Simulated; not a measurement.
In PBEsol in a plane-wave PAW code, LaNbO4 in the tetragonal phase (I4_1/a; La on 4a, Nb on 4b, O on 16f) relaxes to a = 5.370 Å, c = 11.498 Å. Nb has 4 nearest neighbours from 1.87 Å (tetrahedral). Against the elements it lies at -3.16 eV/atom, with no fitted shifts.

The Kohn–Sham gap is 4.14 eV (indirect). HSE06 on the same cell gives 5.74 eV. Gap from PBEsol with spin–orbit coupling: 4.14 eV.

An equation-of-state fit gives a bulk modulus of 115 GPa. The relaxed-ion elastic constants in GPa are C11 = 189, C12 = 126, C13 = 71.0, C33 = 161, C44 = 33.1, C66 = 22.3, C16 = 47.5. Perturbation theory gives ε∞ = 4.84 (xx = yy), 4.62 (zz). Born charges are La +4.66, Nb +5.13, O -2.45 e.

The workflow started from a Materials Project entry (that database holds measured and hypothetical structures alike); the Crystallography Open Database files this formula in space group No. 88, but the cells were not matched. Whether it is the stable phase at ambient conditions was not checked. The cell was relaxed with PBEsol under the symmetry of its start. At this level the phase is mechanically unstable. The run is not spin-polarised. The references are the lowest solids computed at this level, not always the standard phases (solids in place of the gases). Spin–orbit coupling is left out wherever it is not named.

Potentials: the later of the program's two PAW sets.
